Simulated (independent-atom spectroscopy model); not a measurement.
Calculated for a thin film: kinematic factor at the mean atomic weight, Rutherford cross section in the laboratory frame with L'Ecuyer screening, area = atoms × cross section. Energy loss, isotope splitting and nuclear resonances are left out, resolution is ideal, and atoms about as light as the ion give no peak. Conditions: 2.3 MeV ⁴He ions, scattering angle 160°.

Question: Every element of the compound shows at least one peak. Which elements are present, and in what ratio?

| energy (keV) | relative intensity |
| --- | --- |
| 178 | 4.8 |
| 853 | 54.3 |
| 1003 | 14.3 |
| 1695 | 100.0 |

In this model the signal per atom, relative to the largest, is 0.00800 for the peak at 178, 0.109 for the peak at 853, 0.143 for the peak at 1003, 1.00 for the peak at 1695.

Answer: Li₆VO₅F. Assignments: 178 Li, 853 O, 1003 F, 1695 V. Intensity over signal per atom gives Li 4.8/0.00800 ≈ 600, O 54.3/0.109 ≈ 500, F 14.3/0.143 ≈ 100, V 100.0/1.00 ≈ 100, in the ratio 6 : 5 : 1 : 1.
